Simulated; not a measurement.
How far is this FeSi₂ from the hull?

Theory: DFT PBE, scalar-relativistic, plane waves, PAW. All cells share a 420 eV cutoff and Γ-centred k meshes spaced at most about 0.3 Å⁻¹ (about 0.25 or finer for metals, 2π included). No spin polarisation.

Formation energies are uncorrected and refer to the elements' standard structures at the same level.

These are static total energies at zero pressure.

The competitors are the elements and 5 reference phases of this chemical system (from databases or known types: Fe2Si, Fe3Si, Fe5Si3, FeSi, FeSi2), relaxed at the same level; other known phases may be missing.

The candidate was reached from: random cell.

```
Fe Si
1.0
     3.81523    0.00000    0.00000
    -1.90762    3.30409    0.00000
     0.00000    0.00000    8.56616
Fe Si
2 4
Direct
  0.00000 0.00000 0.25000
  0.00000 0.00000 0.75000
  0.00000 0.00000 0.00000
  0.00000 0.00000 0.50000
  0.66667 0.33333 0.25000
  0.33333 0.66667 0.75000
```

Task: Is it stable, and against what?

Result: Not the lowest form: another structure of the same formula lies lower. Its formation energy is 0.257 eV/atom. The lowest competing phase at this composition is this:

| phase | space group | source | share of atoms | ΔE_f (eV/atom) |
| --- | --- | --- | --- | --- |
| FeSi2 | Cmce (No. 64) | Materials Project | 1.0000 | -0.444 |

The candidate lies 0.70 eV/atom above this phase. The candidate matches no cell in the subsets of the Crystallography Open Database and the Materials Project at hand. The margin is far too high for a likely synthesis.
